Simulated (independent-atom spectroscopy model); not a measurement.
Model calculation of the angle-resolved photoelectron peak ratio of a uniform film on a substrate, with effective attenuation lengths from TPP-2M inelastic mean free paths (nominal band gaps) corrected for elastic scattering by the single-scattering albedo, Dirac-Hartree-Slater cross sections, magic-angle geometry in the dipole approximation. Angles are from the surface normal. Film ZnO (5.09 g/cm³) on Si (2.33 g/cm³), photon energy 9251.7 eV, peaks Zn 2s (film) and Si 1s (substrate).

Attenuation lengths: 10.6 nm for the film peak in the film, 9.82 nm for the substrate peak in the film and 12.1 nm in the substrate.

Q: The model is R = R∞·[1 − exp(−d/(L_f cos θ))]/exp(−d/(L_s cos θ)), with L_f and L_s the lengths of the film and substrate peaks in the film, and R∞ = 0.7160 the ratio of the two bulk signals. How thick is the film?

```
emission angle (°)  film/substrate ratio
                 0                  2.50
                10                  2.58
                20                  2.83
                30                  3.36
                40                  4.43
                45                  5.37
                50                  6.86
                55                  9.40
```

A: d = 15 nm. At normal emission 1 − exp(−d/L_f) = 0.758 and exp(−d/L_s) = 0.217, which gives R ≈ 2.50.
